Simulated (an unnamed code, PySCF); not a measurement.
Problem. A design asks for dipole moment 0.63 to 0.9 D (B3LYP/def2-TZVPD, PySCF); atomisation energy 700 to 1100 kcal/mol (CCSD(T)/CBS(cc-pV(Q+d)Z,cc-pV(5+d)Z) + [CCSDT(Q) - CCSD(T)]/cc-pV(D+d)Z + core + X2C, the unnamed code). Which of the computed substances qualify?

Solution. One answer among several that fit: 

```tsv
substance	dipole moment	atomisation energy	conditions
C2H8Si (SMILES C[SiH2]C)	0.73 D	933.6 kcal/mol	gas phase, geometry B3LYP-D3(BJ)/def2-SVP; electronic, to ground-state atoms. No spin-orbit coupling
```

Stability and synthesis are not judged here.
